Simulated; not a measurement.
A starting guess for Mg3Sb2:

```xyz
5
Lattice="4.5960 0.0000 0.0000 -2.2980 3.9803 0.0000 0.0000 0.0000 7.1613" Properties=species:S:1:pos:R:3 pbc="T T T"
Sb     0.0000     2.6535     1.7667
Sb     2.2980     1.3268     5.3946
Mg     0.0000     0.0000     0.0000
Mg     0.0000     2.6535     4.6334
Mg     2.2980     1.3268     2.5279
```

### Question
What pressure and largest force component does the unnamed program at the r²SCAN level (PAW) find here?

### Answer
0.9 GPa and 0.79 eV/Å.

### Question
Cell and atoms are relaxed under the start's symmetry. What changes?

### Answer
The volume grows by 0.0 % and the energy changes by -25 meV/atom; space group P-3m1. Structure at the end of this first relaxation, on a coarse k-mesh:
```xyz
5
Lattice="4.5717 0.0000 0.0000 -2.2859 3.9592 0.0000 0.0000 0.0000 7.2398" Properties=species:S:1:pos:R:3 pbc="T T T"
Sb     0.0000     2.6395     1.6598
Sb     2.2859     1.3197     5.5800
Mg     0.0000     0.0000     0.0000
Mg     0.0000     2.6395     4.5935
Mg     2.2859     1.3197     2.6463
```

The r²SCAN relaxation kept the symmetry of its start. Spin–orbit coupling is left out wherever it is not named.

Potentials: the later of the program's two PAW sets.
